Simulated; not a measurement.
Consider the following.

TiPbO3:
```cif
data_O3PbTi
_chemical_formula_sum 'Pb1 Ti1 O3'
_space_group_name_H-M_alt 'P 1'
_space_group_IT_number 1
_cell_length_a 3.88407
_cell_length_b 3.88407
_cell_length_c 3.88407
_cell_angle_alpha 90.000
_cell_angle_beta 90.000
_cell_angle_gamma 90.000
loop_
_space_group_symop_operation_xyz
  'x, y, z'
loop_
_atom_site_label
_atom_site_type_symbol
_atom_site_fract_x
_atom_site_fract_y
_atom_site_fract_z
_atom_site_occupancy
Pb1 Pb 0.00000 0.00000 0.00000 1
Ti1 Ti 0.50000 0.50000 0.50000 1
O1 O 0.00000 0.50000 0.50000 1
O2 O 0.50000 0.50000 0.00000 1
O3 O 0.50000 0.00000 0.50000 1
```

This is the LDA-relaxed structure.

All from LDA (plane waves, PAW), unless another level is named. Predict the band gap.

1.51 eV (smallest direct gap 1.51 eV).

Give the hole effective mass.

0.21, 0.73, 0.73 mₑ (principal values).

What about the formation energy from the elements (no fitted shifts)?

-2.43 eV/atom.

Next, the conduction-band minimum?

at Γ.

And the weight of the conduction-edge state by species (Voronoi cells)?

Ti 82 %, O 17 %.

Space group Pm-3m (cubic perovskite). This is a known high-temperature phase of the composition, computed here at zero pressure and temperature. The cell was relaxed with LDA under the symmetry of its start. At this level the phase is dynamically unstable (imaginary phonons). The run is not spin-polarised. The references are the lowest solids computed at this level, not always the standard phases (solids in place of the gases). Spin–orbit coupling is left out wherever it is not named.

Potentials: the later of the program's two PAW sets.
